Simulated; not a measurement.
**Pressure against volume in Al2Ga**

It was reached by relaxing an invented guess, and it needn't be the stable form of this composition.

Level of theory: DFT PBE, scalar-relativistic, plane waves, PAW. The final run on the 3-atom cell used 420 eV, a Γ-centred 12×12×6 mesh, 0.10 eV smearing and no spin polarisation.

```
CELL_PARAMETERS angstrom
2.92006 0.00000 0.00000
-1.46003 2.52885 0.00000
0.00000 0.00000 6.93780
ATOMIC_POSITIONS crystal
Al 0.66667 0.33333 0.66414
Al 0.33333 0.66667 0.33586
Ga 0.00000 0.00000 0.00000
```

The cell was set to several volumes, with shape and atoms relaxed at each where symmetry leaves them free. Pressure is positive in compression, and energies count from the lowest row. No row has a gap on its mesh.

```
row  V (Å³/atom)  P (GPa)  ΔE (meV/atom)
  1       15.028    11.44           64.2
  2       15.540     7.76           33.7
  3       16.052        ?              ?
  4       16.565     2.16            3.3
  5       17.077     0.00            0.0
  6       17.589    -1.80            3.0
  7       18.102    -3.31           11.3
  8       18.785    -4.96           29.1
```

Question: Find B = −V·ΔP/ΔV from rows 4 and 6 and from rows 1 and 2, and from the two its slope B′ and its value B0 at zero pressure.

Answer: Rows 4 and 6 give −(16.565 + 17.589)/2 × (-1.80 − (2.16))/(17.589 − 16.565) = 66.0 GPa at a mean pressure of 0.18 GPa. Rows 1 and 2 give −(15.028 + 15.540)/2 × (7.76 − (11.44))/(15.540 − 15.028) = 109.9 GPa at a mean pressure of 9.60 GPa. So B′ = (109.9 − 66.0)/(9.60 − (0.18)) = 4.66 and B0 = 66.0 − 4.66 × (0.18) = 65.2 GPa. A third-order Birch–Murnaghan fit to all the energies gives B0 = 65.5 GPa and B′ = 4.8.

Question: Estimate the pressure and energy of row 3.

Answer: From row 5, V0 = 17.077 × (1 + (0.00)/65.2) = 17.077 Å³/atom. Murnaghan's form P = (B0/B′)·[(V0/V)^B′ − 1] gives (65.2/4.66) × [(17.077/16.052)^4.66 − 1] = 4.68 GPa; the computed pressure is 4.72 GPa, so the estimate is off by -0.04 GPa. The work of compression from row 4, with the mean of the two pressures, gives ΔE = 3.3 + (4.68 + 2.16)/2 × (16.565 − 16.052)/160.2 × 1000 = 14.3 meV/atom (1 eV/Å³ = 160.2 GPa); the computed value is 14.2 meV/atom.

All volumes keep the k mesh of the relaxed cell. A later test with randomly moved atoms ended 7 meV/atom higher, in C2/m at a loose tolerance, which is no clear verdict on its stability.

Wall-clock times with 3 atoms in the input, where recorded: PBE fixed-volume relaxation (7 runs), 9.2 to 20 s each; PBE cell relaxation (2 runs), 4.1 to 25 s each. They ran on one thread of Arm Neoverse V1. Launch command: `dft run input.yaml --threads 1 --pin off --max-ram 2560MiB --backend cpu --events-out ev --progress --plain --runs-dir out`. The times give a sense of scale, and aren't a controlled comparison. The hosts were shared with other jobs. The program was a development build.
